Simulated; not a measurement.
A starting guess for PtSe₂:

```
CELL_PARAMETERS angstrom
      6.24589     0.00000     0.00000
      0.00000     6.24589     0.00000
      0.00000     0.00000     4.02238
ATOMIC_POSITIONS crystal
  Pt 0.00000 0.00000 0.00000
  Pt 0.50000 0.50000 0.50000
  Se 0.30496 0.30496 0.00000
  Se 0.80496 0.19504 0.50000
  Se 0.19504 0.80496 0.50000
  Se 0.69504 0.69504 0.00000
```

Question: What pressure and largest force component does PBE (plane waves, PAW) find here?

Answer: -9.6 GPa and 0.39 eV/Å.

Question: Cell and atoms are relaxed under the start's symmetry. What changes?

Answer: The volume shrinks by 14.1 % and the energy changes by -136 meV/atom; space group P4_2/mnm. Structure at the end of this first relaxation, on a coarse k-mesh:
```
CELL_PARAMETERS angstrom
      5.80004     0.00000     0.00000
      0.00000     5.80004     0.00000
      0.00000     0.00000     4.00903
ATOMIC_POSITIONS crystal
  Pt 0.00000 0.00000 0.00000
  Pt 0.50000 0.50000 0.50000
  Se 0.31011 0.31011 0.00000
  Se 0.81011 0.18989 0.50000
  Se 0.18989 0.81011 0.50000
  Se 0.68989 0.68989 0.00000
```

The cell is a constructed one: a structure type filled with these elements; neither database checked (COD, Materials Project) lists it. COD files the formula under space group No. 164, so this cell is another polymorph or a model. Its standing as an ambient phase is unchecked. The PBE relaxation kept the symmetry of its start; whether a distortion lowers the energy is not shown. No spin polarisation was allowed. Scalar-relativistic: spin–orbit coupling is off unless named, which matters more the heavier the elements.

Potentials: the later of the program's two PAW sets.
